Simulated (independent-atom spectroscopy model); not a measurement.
**Microprobe k-ratios of Al₃Pd₅**

Material: Al₃Pd₅, density 8.898 g/cm³ (from a DFT-relaxed cell). Simulated microprobe data: single-scattering Monte Carlo (8000 tracks, Dirac elastic cross sections, Joy-Luo stopping), k-ratios against notional pure-element standards, absorption on the way out, no fluorescence or Coster-Kronig feeding. H to Be give no line.

Beam 5 keV at normal incidence, take-off angle 40°.

```
 line  mass share (%)  k-ratio  k / mass fraction  escaping fraction  mean depth (nm)
Al Kα            13.2    0.159               1.20               0.91               30
Pd Lα            86.8    0.815               0.94               0.98               21
```

Run: 0.18 s of CPU time on 1 thread of Intel(R) Xeon(R) Processor @ 2.60GHz (shared host), peak memory 0.87 GiB. The time includes the standards where they had not yet been cached.
